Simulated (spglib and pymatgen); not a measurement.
## LaCl$_{3}$: a form to analyse

Space group P6₃/m (No. 176); a = b = 7.544 Å, c = 4.372 Å, α = β = 90.00°, γ = 120.00°

```tsv
atom	site	symmetry	x	y	z
La	2c	-6..	0.3333	0.6667	0.2500
Cl	6h	m..	0.3897	0.3036	0.2500
```

**Question.** With the formal charges La +3, Cl -1, give the electrostatic site potentials and the Ewald energy per formula unit.

**Answer.** Ewald energy -45.15 eV per LaCl3 (-4356 kJ/mol). Potentials: La (2c) -21.18 V, Cl (6h) 8.92 V (zero of potential: the cell average). This is the point-charge term alone, without repulsion, polarisation or covalency.

Structure: Materials Project mp-22896, relaxed with DFT. (spglib and pymatgen; tolerance 0.01 Å.)
